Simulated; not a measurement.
Input:

TiPbO3:
```xyz
5
Lattice="3.8391 0.0000 0.0000 0.0000 3.8391 0.0000 0.0000 0.0000 4.7789" Properties=species:S:1:pos:R:3 pbc="T T T"
Ti     1.9196     1.9196     2.8571
Pb     0.0000     0.0000     0.7487
O      0.0000     1.9196     2.3266
O      1.9196     0.0000     2.3266
O      1.9196     1.9196     4.5973
```

This is the PBE-relaxed structure.

All from PBE (plane waves, PAW), unless another level is named. Estimate the band gap.

1.97 eV (indirect).

What about the formation energy from the elements (no fitted shifts)?

-2.30 eV/atom.

Next, the smallest direct gap on the standard path?

2.89 eV.

Predict the valence-band maximum.

at X.

Predict the conduction-band minimum.

at Z.

Space group P4mm. Its axis ratio c/a = 1.24 departs by over 6 % from that of the usual cell of this phase: another minimum, or an error of the functional. The cell was relaxed with PBE under the symmetry of its start; its stability against distortions is not shown here. No spin polarisation was allowed. The references are the lowest solids computed at this level, not always the standard phases (solids in place of the gases). Spin–orbit coupling is left out wherever it is not named.

Potentials: the later of the program's two PAW sets.
